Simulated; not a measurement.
CsBr:
```yaml
crystal:
  lattice:
    - [0.00000, 3.65844, 3.65844]
    - [3.65844, 0.00000, 3.65844]
    - [3.65844, 3.65844, 0.00000]
  atoms:
    - { symbol: Cs, position: [0.00000, 0.00000, 0.00000] }
    - { symbol: Br, position: [0.50000, 0.50000, 0.50000] }
```

Relaxed with r²SCAN.

Problem. Give charges and volumes of the independent atoms from Bader basins, r²SCAN in a plane-wave PAW code.

Solution. 

| atom | Bader charge (e) | Bader volume (Å³) |
|---|---|---|
| Cs1 | +0.84 | 41.7 |
| Br2 | -0.84 | 49.7 |

The two volumes add up to less than the cell's 97.9 Å³: part of the cell is assigned to neither atom.

Space group Fm-3m (rock salt). The first step of the workflow began from a Materials Project structure, measured or hypothetical; the Crystallography Open Database copy checked does not list it. It is not the phase usual at ambient conditions (space group No. 221). The r²SCAN relaxation kept the symmetry of its start; its stability against distortions is not shown here. Spin–orbit coupling is left out wherever it is not named.

Potentials: the later of the program's two PAW sets.
